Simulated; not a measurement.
An unnamed-code run. Input:

Unnamed-code input:
```yaml
crystal:
  lattice:
    - [2.8942040803, 0.0, 0.0]
    - [0.0, 2.8942040803, 0.0]
    - [0.0, 0.0, 2.8942040803]
  atoms:
    - { symbol: Al, position: [0.5, 0.5, 0.5] }
    - { symbol: Ni, position: [0.0, 0.0, 0.0] }
kpoints:
  mp_grid: { grid: [14, 14, 14] }
basis: { xc_grid: 2 }
hamiltonian:
  xc: pbe
  pseudopotentials: { kind: paw }
scf:
  occupations: { method: gaussian, width: 0.1 }
relax:
  f_tol: 0.01
  max_steps: 60
  cell: { stress_tol: 0.015 }
output: { eigenvalues: true }
```

Output (shortened):

```
Relaxation: its limit of steps is 60 (relax.max_steps)
Pseudopotentials: kind: paw
Pseudopotential: Al, paw, valence charge 3
Pseudopotential: Ni, paw, valence charge 18
Functional definition: PBE
Crystal: 2 atoms, lattice volume = 24.243 Å³
Basis set: ecut = 420 eV, 461 PW (Γ), exchange–correlation on 40×40×40 points (8 copies of the dense FFT grid, shifted against one another)
Bands: 15, of which v1, the nominal top of the filled ones, is band 11 counted from 1 (10 counted from 0)
Symmetry: 48 space group operations
Space group: Pm-3m (ITA 221), of the structure as read, at distance tolerance 2.9e-5 Å
k-points: 120 of 2744
Initial wavefunctions: pseudopotential atomic-orbital guess
Eigensolver: davidson
Functional: x = pbe(κ = 0.804, μ = 0.2195149727645171), c = pbe(β = 0.06672455060314922)
all-band conjugate gradients solve this SCF's bands
SCF 1 converged in 6 iterations: F = -6378.531453 eV  dr2 = 3.55e-10
relax step   1: F+E_penalty+E_count = -6378.53145288 eV  Δ(F+E_penalty+E_count) = +0.000e0 eV  max|allowed force component| = 0.0 eV/Å  Δτ_max = 0.0000 Å  P = -0.164 GPa  Ω = 24.243 Å³  (6 SCF iters, dr2 threshold 1.00e-7 eV, accepted)
density extrapolation: transplant  |δρ|_rms = 2.940e-2 e/Å³  SAD shift = 1.376e-3 e/Å³
Crystal: 2 atoms, lattice volume = 24.228 Å³
Initial density: handed on by an earlier stage of this run
Initial wavefunctions: those handed on with the density
SCF 2 converged in 6 iterations: F = -6378.531470 eV  dr2 = 2.42e-14
relax step   2: F+E_penalty+E_count = -6378.53146989 eV  Δ(F+E_penalty+E_count) = -1.701e-5 eV  max|allowed force component| = 0.0 eV/Å  Δτ_max = 0.0000 Å  P = -0.063 GPa  Ω = 24.228 Å³  energy of the carried Pulay correction = +6.062e-6 eV  (6 SCF iters, dr2 …
density extrapolation: transplant  |δρ|_rms = 2.940e-2 e/Å³  SAD shift = 8.487e-4 e/Å³
Crystal: 2 atoms, lattice volume = 24.218 Å³
SCF 3 converged in 7 iterations: F = -6378.531475 eV  dr2 = 4.53e-16
relax step   3: F+E_penalty+E_count = -6378.53147548 eV  Δ(F+E_penalty+E_count) = -5.595e-6 eV  max|allowed force component| = 0.0 eV/Å  Δτ_max = 0.0000 Å  P = +0.000 GPa  Ω = 24.218 Å³  energy of the carried Pulay correction = +9.799e-6 eV  (7 SCF iters, dr2 …
Crystal: 2 atoms, lattice volume = 24.218 Å³
Initial wavefunctions: pseudopotential atomic-orbital guess (no wavefunctions were taken with the density)
SCF 4 converged in 7 iterations: F = -6378.531469 eV  dr2 = 3.16e-14
relax step   4: F+E_penalty+E_count = -6378.53146931 eV  Δ(F+E_penalty+E_count) = +6.175e-6 eV  max|allowed force component| = 0.0 eV/Å  Δτ_max = 0.0000 Å  P = -0.001 GPa  Ω = 24.218 Å³  stress off target by 5.37e-4 GPa  SCF on the basis re-selected at this …
SCF converged after 7 iterations
Free energy (F): -6378.531469 eV
Harris-Foulkes:  -6378.531469 eV  (|F-HF|=9.09e-13)
Internal energy: -6378.526301 eV  (E = F + TS)
E sigma→0 (E₀):  -6378.528885 eV
Entropy (-TS):   -0.005168 eV (-2.584 meV/atom)
Fermi energy:    13.741230 eV
--- Per-component energies (eV) ---
  E_band       = -340.002677
  E_kinetic    = 310.570920
  E_local      = -4464.448261  (includes V_loc(G=0)·N_el)
  E_nonlocal   = 647.761200
  E_hartree    = 1920.797276
  E_xc         = -126.070500
  E_vxc        = -140.354426  (∫ρ·V_xc dr)
  E_paw        = -2100.400040  (= ΣΔE_a)
  E_vpaw       = -535.127159  (= ΣTr[D̂ρ^β])
  E_aug_tail   = 0.000487  (compensation charges beyond the density's cutoff)
  E_ewald      = -2566.737383
  E_smearing   = -0.005168  (= −TS)
  E_closure    = 0.000000  (closes the sum)
  Σ components = -6378.531469   (vs F -6378.531469, Δ=0.00e0)
--- Forces (eV/Å), atoms counted from 1 ---
  atom   1  Al     0.00000000     0.00000000     0.00000000
  atom   2  Ni     0.00000000     0.00000000     0.00000000
  max |Σ_I F_I| component: 0.0 eV/Å
--- Stress (GPa, compression-positive) ---
       -0.000537       0.000000       0.000000
        0.000000      -0.000537       0.000000
        0.000000       0.000000      -0.000537
  P = ⅓ Tr σ = -0.0005 GPa (-0.005 kbar)
  The stress holds the Pulay correction. Without it, at fixed plane waves, as pw.x and ABINIT print it: P = -0.0629 GPa
  The stress includes an estimate of the error left by incomplete SCF convergence (largest component 0.0000 GPa).
--- Band table (eV; the first three rows and the last of 120) ---
  k-point 0: bands = ["-89.5123", "-49.9142", "-49.9142", "-49.9142", "2.6982", "10.5949", "10.5949", "12.2640", "12.2640", "12.2640", "19.1944", "19.1944", "19.1944", "21.8140", "21.8140"]
  k-point 1: bands = ["-89.5122", "-49.9152", "-49.9141", "-49.9141", "2.7914", "10.5873", "10.6168", "12.2233", "12.2233", "12.2683", "18.2277", "19.3176", "19.3176", "21.8198", "22.6799"]
  k-point 2: bands = ["-89.5120", "-49.9183", "-49.9139", "-49.9139", "3.0696", "10.5399", "10.6789", "12.1137", "12.1137", "12.2804", "16.6446", "19.6756", "19.6756", "21.8366", "23.9107"]
  k-point 119: bands = ["-89.5084", "-49.9319", "-49.9319", "-49.9319", "9.7263", "9.7263", "9.7263", "12.8154", "12.8154", "15.7413", "15.7413", "15.7413", "17.3419", "18.1718", "18.1718"]
  band table: 15 of 15 bands, residual norms ≤ 1.0e-3 eV
--- Relaxed structure (3 steps of the walk, 3 accepted, 1 SCFs on fresh bases) ---
  F+E_penalty+E_count = -6378.53146931 eV   max|allowed force component| = 0.0 eV/Å   (the final SCF, on the basis selected at the relaxed cell)
to start a new deck from the relaxed geometry:
  cell:  # Å, volume = 24.2181 Å³
    - [2.8932087338915955, 0.0, 0.0]
    - [0.0, 2.8932087338915955, 0.0]
    - [0.0, 0.0, 2.8932087338915955]
  atoms:
    - { symbol: Al, position: [0.49999999999999994, 0.49999999999999994, 0.49999999999999994] }
    - { symbol: Ni, position: [1.8913048197006977e-48, -1.970109187188227e-49, 0.0] }
```

Cost: very roughly 12 core-seconds on shared cores.

Symmetry was held in the PBE relaxation. No spin polarisation was allowed.

Potentials: the later of the program's two PAW sets.

The unnamed code is a plane-wave DFT program.
